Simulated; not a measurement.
The cell whose phonons are given is a generated cell of TiOs: the first start was made by placing the elements on the sites of a structure type, and the end was not matched to a known phase here, so it may be hypothetical.

Phonons of a relaxed structure of TiOs by density-functional perturbation theory (low response-accuracy setting, no LO–TO term) at Γ and zone-boundary points with q components 0 or ½ of the primitive reciprocal vectors. All values below come from PBEsol (plane waves to 420 eV, PAW, scalar-relativistic). Γ-centred k-mesh 20×20×6, Fermi–Dirac smearing 0.05 eV. The values are rounded to 5 cm⁻¹; in metals and narrow-gap cells they move by 10 % and more with mesh and smearing.

```
CELL_PARAMETERS angstrom
      2.80901     0.00000     0.00000
     -1.40451     2.43268     0.00000
      0.00000     0.00000     8.92118
ATOMIC_POSITIONS crystal
  Ti 0.33333 0.66667 0.05285
  Ti 0.66667 0.33333 0.55285
  Os 0.33333 0.66667 0.32195
  Os 0.66667 0.33333 0.82195
```

Space group P6₃mc (No. 186).

Task: Is this structure dynamically stable at those wavevectors?

Result: It is dynamically unstable: imaginary modes at Γ (100i cm⁻¹), M (½, 0, 0) (95i cm⁻¹), A (0, 0, ½) (75i cm⁻¹), L (½, 0, ½) (85i cm⁻¹).

Task: Give the phonon wavenumbers.

Result: 
```tsv
q	wavenumbers (cm⁻¹; i marks imaginary)
Γ	100i (×2), 30i (×2), 0 (×3), 45 (×2), 115, 240, 320
M (½, 0, 0)	95i, 70i, 40i, 20, 40, 60, 140, 155, 225 (×2), 280, 285
A (0, 0, ½)	75i (×4), 50 (×4), 90 (×2), 280 (×2)
L (½, 0, ½)	85i (×2), 10i (×2), 40 (×2), 150 (×2), 230 (×2), 285 (×2)
```

Task: The atoms are displaced along the most unstable mode at Γ (one member of a degenerate set) (largest move 0.15 Å) and cell and atoms are relaxed. What results?

Result: The pattern moves Ti by 1.00, Os by 0.28 (largest amplitude of each element, relative to the largest of all) and lowers the symmetry to Cmc2₁ (No. 36) in a cell of 4 atoms. On relaxation it does not go back: it reaches Cmcm (No. 63), 0.39 eV/atom below the parent; volume -3.5 %.

TiOs is modelled in the orthorhombic space group Cmcm (No. 63), Pearson symbol oS8. Lattice parameters: a = 2.7815 Å, b = 5.0396 Å, c = 8.3937 Å, α = 90.00°, β = 90.00°, γ = 90.00°. Ti on 4c sees 2 Os at 2.516 Å and 4 Os at 2.760 Å and 6 Ti at 2.781–2.878 Å. Os on 4b is surrounded by 2 Ti at 2.516 Å and 4 Ti at 2.760 Å and 6 Os at 2.781–2.878 Å (cuboctahedral). (Neighbours: up to the widest gap in distance over summed covalent radii, below 1.35, at either atom.)
(The calculation used a cell of 4 atoms; values per cell refer to that cell.)

No spin polarisation in the result.
